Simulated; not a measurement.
This cell of PbI₂ (space group R-3m) is off equilibrium:

```xyz
3
Lattice="2.1976 1.2688 6.8122 -2.1976 1.2688 6.8122 0.0000 -2.5376 6.8122" Properties=species:S:1:pos:R:3 pbc="T T T"
Pb     0.0000     0.0000     0.0000
I      0.0000     0.0000    15.5547
I      0.0000     0.0000     4.8820
```

These are PBE-D3(BJ) (plane waves to 420 eV, PAW, scalar-relativistic) values and carry that method's errors. k mesh 9×9×9 (Γ-centred), Fermi-Dirac smearing 0.05 eV. E stands for the smeared free energy. Stress and pressure are positive under compression. PbI2 was relaxed with its symmetry unable to fall. Spin-orbit coupling is left out, though I and Pb are heavy.

Problem. Give the stress tensor in GPa and the pressure.

Solution. 
```
   2.03     0.00     0.00
   0.00     2.03     0.00
   0.00     0.00     2.11
```
The pressure, a third of the trace, is 2.05 GPa.

Problem. It is the relaxed cell scaled evenly to V/V₀ = 0.900, atoms relaxed where free. What is its energy relative to the relaxed cell?

Solution. 23.5 meV/atom.

(Under strain, the slope of the energy per volume gives the stress and its curvature an elastic modulus.)
